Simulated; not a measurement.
Ge2Mo:
Space group I4/mmm (No. 139); a = 3.2761 Å, b = 3.2761 Å, c = 8.1265 Å, α = 90.00°, β = 90.00°, γ = 90.00°

```tsv
atom	site	symmetry	x	y	z
Ge	4e	4mm	0.0000	0.0000	0.3379
Mo	2a	4/mmm	0.0000	0.0000	0.0000
```
(The calculation used a cell of 3 atoms; values per cell refer to that cell.)

Relaxed with LDA.

Problem. Decompose the optical modes at the zone centre into irreducible representations, and say which are infrared and Raman allowed.

Solution. Point group 4/mmm: Γ_opt = A1g + A2u + Eg + Eu. Infrared: A2u, Eu. Raman: A1g, Eg.

Problem. Assign frequencies (DFPT, DFT-LDA with PAW potentials).

Solution. Eg 194, Eu 195, A2u 208, A1g 268 cm⁻¹.

The workflow started from a Materials Project entry (that database holds measured and hypothetical structures alike); the Crystallography Open Database copy checked does not list it. COD files the formula under space group No. 62, so this cell is another polymorph or a model. Whether it is the stable phase at ambient conditions was not checked. The LDA relaxation kept the symmetry of its start; of distortions, only those at the zone centre were tested. The run is not spin-polarised. As this level gives no gap, phonon frequencies hold no LO–TO term and depend on the k-mesh and smearing (Fermi–Dirac, 0.1 eV here).

Potentials: the later of the program's two PAW sets.
